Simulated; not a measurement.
Relaxed-ion elastic tensor of Ag (bcc (W type), Im-3m) in GPa (Voigt order), PBEsol in a plane-wave PAW code; density 10.67 g/cm³, 16.78 Å³ per atom.

```
 108   119   119   0.0   0.0   0.0
 119   108   119   0.0   0.0   0.0
 119   119   108   0.0   0.0   0.0
 0.0   0.0   0.0  70.1   0.0   0.0
 0.0   0.0   0.0   0.0  70.1   0.0
 0.0   0.0   0.0   0.0   0.0  70.1
```

### Question
Is the crystal mechanically stable?

### Answer
No: the smallest eigenvalue of C is -11.7 GPa.

The first step of the workflow began from a Materials Project structure, measured or hypothetical; the Crystallography Open Database copy checked does not list it. It is not the phase usual at ambient conditions (space group No. 225). The PBEsol relaxation kept the symmetry of its start. At this level the phase is mechanically unstable. The run is not spin-polarised. As this level gives no gap, shear constants depend on the k-mesh and smearing (Fermi–Dirac, 0.1 eV here).

Potentials: the earlier of the program's two PAW sets. The files were generated under PBE; for other functionals the program regenerates the frozen cores, and for LDA and PBEsol the local potential too.
